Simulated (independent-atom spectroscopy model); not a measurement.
# Ion backscattering of NdB₂Rh₂C

Material: NdB₂Rh₂C, density 8.379 g/cm³ (from a DFT-relaxed cell). Simulated ion backscattering from a thin film (Rutherford cross sections with L'Ecuyer screening, mean atomic weights, no energy loss or resonances); ideal resolution, and atoms about as light as the ion give no peak.

Conditions: 2 MeV ⁴He ions, scattering angle 150°.

```
energy (keV)  assignment  relative intensity  kinematic factor  cross section (b/sr)
         467           B                0.96            0.2334                0.0287
         547           C                0.73            0.2736                0.0436
        1730          Rh               100.0            0.8648                  2.98
        1803          Nd                88.7            0.9016                  5.29
```
